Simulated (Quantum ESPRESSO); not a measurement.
Field gradients of Mg4Se3S from the PAW reconstruction of the field gradient on a scalar-relativistic PBE ground state (a modified build of Quantum ESPRESSO, JTH datasets), 20 Ha, k-mesh 4×4×4 through Γ:

```yaml
crystal:
  lattice:
    - [5.44357, 0.00000, 0.00000]
    - [0.00000, 5.44357, 0.00000]
    - [0.00000, 0.00000, 5.44357]
  atoms:
    - { symbol: Mg, position: [0.00000, 0.00000, 0.00000] }
    - { symbol: S, position: [0.50000, 0.00000, 0.00000] }
    - { symbol: Mg, position: [0.00000, 0.50000, 0.50000] }
    - { symbol: Se, position: [0.50000, 0.50000, 0.50000] }
    - { symbol: Mg, position: [0.50000, 0.00000, 0.50000] }
    - { symbol: Se, position: [0.00000, 0.00000, 0.50000] }
    - { symbol: Mg, position: [0.50000, 0.50000, 0.00000] }
    - { symbol: Se, position: [0.00000, 0.50000, 0.00000] }
```
The cell was made here from a computed Materials Project entry: one of 4 Se replaced by S, cell and atoms relaxed (PBE without dispersion, pw.x of Quantum ESPRESSO, symmetry kept). The parent is MgSe in Fm-3m; whether this form has been observed was not checked. The swapped cell is a model, not a known phase. Stability against distortions was not tested.

Vzz is the sum of three terms, each taken along its main axis: the smooth valence density, the ions (nucleus and frozen core) with the augmentation charges of all other spheres, and the all-electron minus smooth density in the atom's own sphere. The split hangs on the datasets.  Cores are frozen. Mg, Se had no test against all-electron runs.

```csv
site,smooth valence density,ions and other spheres,own sphere,Vzz (a.u.)
"Mg1 (atoms 1, 5, 7)",-0.007,0.006,(withheld),(withheld)
"Se (atoms 4, 6, 8)",0.001,-0.002,(withheld),(withheld)
```

Q: Complete the blanks.

A: 
- Mg1 (atoms 1, 5, 7), own sphere: 0.031
- Mg1 (atoms 1, 5, 7), Vzz (a.u.): 0.031
- Se (atoms 4, 6, 8), own sphere: -0.026
- Se (atoms 4, 6, 8), Vzz (a.u.): -0.026
